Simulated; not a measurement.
**How far is this MnMoN₂ from the hull?**

Level of theory: DFT PBE, scalar-relativistic, plane waves, PAW. All cells share a 420 eV cutoff and Γ-centred k meshes spaced at most about 0.3 Å⁻¹ (about 0.25 or finer for metals, 2π included). Spin is collinear.

Energies over the elements count from the elements' standard structures at the same level (N₂ as a molecule), with no fitted energy shifts.

Temperature and zero-point effects are left out. Another magnetic order may lie lower.

The competitors are the elements and 11 reference phases of this chemical system (from databases or known types, among them Mn2N, Mn3N4, Mn4N, MnMoN2, MnN, Mo15N16, Mo2N, Mo3N4), relaxed at the same level; other known phases may be missing.

The candidate was reached from: AgSbTe2 type (P4/mmm).

```xyz
4
Lattice="3.0250 0.0000 0.0000 0.0000 3.0250 0.0000 0.0000 0.0000 4.2534" Properties=species:S:1:pos:R:3 pbc="T T T"
Mn    0.0000    0.0000    2.1267
Mo    1.5125    1.5125    0.0000
N     0.0000    0.0000    0.0000
N     1.5125    1.5125    2.1267
```

Q: Is it stable, and against what?

A: Not the lowest form: another structure of the same formula lies lower. Its formation energy is -0.106 eV/atom. The lowest competing phase at this composition is this:

```tsv
phase	space group	source	share of atoms	ΔE_f (eV/atom)
MnMoN2	P6_3/mmc (No. 194)	Materials Project	1.0000	-0.347
```

The candidate lies 0.24 eV/atom above this phase. The candidate matches no cell in the subsets of the Crystallography Open Database and the Materials Project at hand. A phase this far over the hull is unlikely to be made. It carries parallel moments up to 3.0 μB.
